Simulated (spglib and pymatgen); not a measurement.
Space group I4/mmm (No. 139); a = b = 3.8686 Å, c = 6.4042 Å, α = β = γ = 90.00°

| atom | site | symmetry | x | y | z |
|---|---|---|---|---|---|
| Ca | 2a | 4/mmm | 0.0000 | 0.0000 | 0.0000 |
| C | 4e | 4mm | 0.0000 | 0.0000 | 0.4021 |

Q: List the strongest reflections for neutron radiation (λ = 1.5401 Å).

A: Simulated powder pattern, neutron, λ = 1.5401 Å (kinematic, ideal powder, no thermal factors, coherent scattering alone; the 30 strongest lines at most, above 1 %, up to 2θ = 90°):

```tsv
2θ (°)	I/Imax (%)	hkl
26.89	34	(101)
27.83	17	(002)
32.70	100	(110)
43.46	31	(112)
46.92	52	(200)
48.66	21	(103)
54.91	19	(211)
55.43	20	(202)
57.50	1.8	(004)
67.74	5.8	(114)
68.53	29	(220)
69.91	24	(213)
75.05	6.1	(301)
75.50	13	(222)
77.27	4.9	(204)
78.02	49	(310)
78.59	49	(105)
84.73	23	(312)
88.48	9.3	(303)
```

Coordinates from mp-2482 of the Materials Project (computed, not measured). Worked out with spglib and pymatgen to 0.01 Å.
